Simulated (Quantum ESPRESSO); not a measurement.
## S in CO2: quadrupolar couplings

Host, cell and atoms relaxed with PBE and no dispersion term (field gradients by a PBE PAW density (pw.x of a modified build of Quantum ESPRESSO, JTH datasets) with the all-electron reconstruction of Petrilli and co-workers, 22.5 Ha, k-mesh 5×5×5 through Γ):

```json
[
 {"site": "C (atoms 1, 2)", "site symmetry": "mmm", "Vzz (a.u.)": "-0.512", "η_Q": "0.02", "∣C_Q∣ (MHz)": "–"},
 {"site": "O (atoms 3, 4, 5, 6)", "site symmetry": "m2m", "Vzz (a.u.)": "0.726", "η_Q": "0.04", "∣C_Q∣ (MHz)": "4.37 (¹⁷O)"}
]
```

Its cell: a = 4.5204 Å, b = 4.5204 Å, c = 5.0161 Å, α = 90.00°, β = 90.00°, γ = 90.00°.

Changed cell (atom 3 is the new one; 22.5 Ha, k-mesh 5×5×5 through Γ):

```xyz
6
Lattice="4.6742 0.0663 0.0000 0.0663 4.6742 0.0000 0.0000 0.0000 5.2584" Properties=species:S:1:pos:R:3 pbc="T T T"
C      2.5642     2.1763     2.6292
C     -0.1044     0.1044     0.0000
S      1.4647     3.2758     2.6292
O      3.3922     1.3484     2.6292
O      3.8102     4.0161     0.0000
O      0.7244     0.9303     0.0000
```
The cell was made here from a computed Materials Project entry: one of 4 O replaced by S, cell and atoms relaxed (PBE without dispersion, pw.x of Quantum ESPRESSO, symmetry kept). The parent is CO2 in P4₂/mnm; whether this form has been observed was not checked. The swapped cell is a model, not a known phase. Stability against distortions was not tested.

Quadrupole moments taken as inputs (sizes, barn, from the tables of PySCF and pymatgen): ¹⁷O 0.0256, ³³S 0.0678.

Convention: |Vzz| is the largest principal value, η_Q = (Vxx − Vyy)/Vzz, |C_Q| = |eQVzz/h|. Cores are frozen. Against all-electron runs on small test molecules, this scheme's |Vzz| missed by +9 % on C, −3 % on S, −2 to +6 % on O.

### Question
What do the sites of the changed cell show?

### Answer
| site | distance to atom 3 (Å) | Vzz (a.u.) | η_Q | ∣C_Q∣ (MHz) |
|---|---|---|---|---|
| C1 (atom 1) | 1.55 | -0.494 | 0.05 | – |
| C2 (atom 2) | 3.38 | -0.510 | 0.01 | – |
| S (atom 3) | – | 1.567 | 0.01 | 25.0 |
| O1 (atom 4) | 2.73 | 0.364 | 0.16 | 2.19 |
| O2 (atoms 5, 6) | 3.58 | 0.714 | 0.02 | 4.29 |
The swap repeats in every cell, so this is an ordered compound and not a dilute impurity.
